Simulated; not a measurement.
Co3BPd:
```
Co3BPd
1.0
    3.83527     0.00000     0.00000
    0.00000     3.83527     0.00000
    0.00000     0.00000     3.83527
Co Pd B
3 1 1
Direct
  0.50000   0.50000   0.00000
  0.00000   0.50000   0.50000
  0.50000   0.00000   0.50000
  0.00000   0.00000   0.00000
  0.50000   0.50000   0.50000
```
The run is spin-polarised; directions of the spins, atom by atom: ↑ ↑ ↑ ↑ ↓ (small moments on Pd and B).

Relaxed with r²SCAN. Special points in fractions of this cell's reciprocal vectors: Γ (0.000, 0.000, 0.000); X (0.000, 0.500, 0.000); M (0.500, 0.500, 0.000); R (0.500, 0.500, 0.500).

Problem. List the band energies nearest the Fermi level at these points for r²SCAN in a plane-wave PAW code.

Solution. In eV from the Fermi level; about four levels below and three above (degenerate sets whole), none deeper than 8.9 eV; points with the same levels are listed once.

```
k                                  below                above
---  -----------------------------------  -------------------
Γ ↑        -1.12 -1.12 -1.05 -1.05 -1.05       5.44 7.83 7.83
X ↑              -1.80 -1.76 -1.28 -1.07       1.46 1.46 5.84
M ↑              -2.12 -0.62 -0.62 -0.29  0.66 2.66 7.80 7.80
R ↑        -1.28 -1.28 -0.10 -0.10 -0.10       2.71 2.71 2.71
Γ ↓              -0.95 -0.95 -0.23 -0.23  0.06 1.10 1.10 1.10
X ↓              -1.23 -0.84 -0.55 -0.38       0.51 0.51 1.10
M ↓              -0.96 -0.71 -0.29 -0.29       0.17 0.75 1.03
R ↓  -1.36 -1.36 -1.36 -0.24 -0.24 -0.24       0.22 0.22 0.22
```

Space group Pm-3m. The start of the workflow was typed in or built on a structure type; neither database checked (COD, Materials Project) lists it. Whether it is the stable phase at ambient conditions was not checked. The r²SCAN relaxation kept the symmetry of its start; whether a distortion lowers the energy is not shown. The final state is ferromagnetic, the only order run, not a proven ground state. Its formation energy is positive at this level, so the cell may be metastable or incomplete. Other orbital occupations within this spin state were not tried. Scalar-relativistic: spin–orbit coupling is off unless named, which matters more the heavier the elements.

Potentials: the earlier of the program's two PAW sets. The files were generated under PBE; for other functionals the program regenerates the frozen cores, and for LDA and PBEsol the local potential too.
